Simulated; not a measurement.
AlP in space group P6_222 (No. 180; Al on 3d, P on 3c) under volume change, the unnamed program at the PBE level (PAW), shape and atoms relaxed at each volume.

| V (Å³/atom) | E − E(relaxed) (meV/atom) | P (GPa) | gap on the k-mesh (eV) |
|---|---|---|---|
| 16.926 | 50.1 | 10.38 | 0.79 |
| 17.484 | 21.1 | 6.37 | 0.88 |
| 18.042 | 5.0 | 2.94 | 0.92 |
| 18.600 | 0.0 | 0.00 | 0.95 |
| 19.158 | 4.5 | -2.51 | 0.98 |
| 19.716 | 17.1 | -4.66 | 1.01 |
| 20.274 | 36.6 | -6.49 | 1.03 |

What does a third-order Birch–Murnaghan fit give for V₀, B₀ and B′?

V₀ = 18.60 Å³/atom, B₀ = 90.3 GPa, B′ = 4.2.

How does the gap respond to pressure, on average over these volumes?

A straight line through all seven points gives dE_g/d ln V ≈ 1.2 eV, so with B₀ dE_g/dP = −(dE_g/d ln V)/B₀ ≈ -13 meV/GPa (for the gap sampled on this mesh). The gap changes fastest at the compressed end, and the slope near equilibrium is smaller than this average.

The start of the workflow was typed in or built on a structure type; neither database checked (COD, Materials Project) lists it. It is not the phase usual at ambient conditions (space group No. 216). The PBE relaxation kept the symmetry of its start; its stability against distortions is not shown here.

Potentials: the later of the program's two PAW sets.
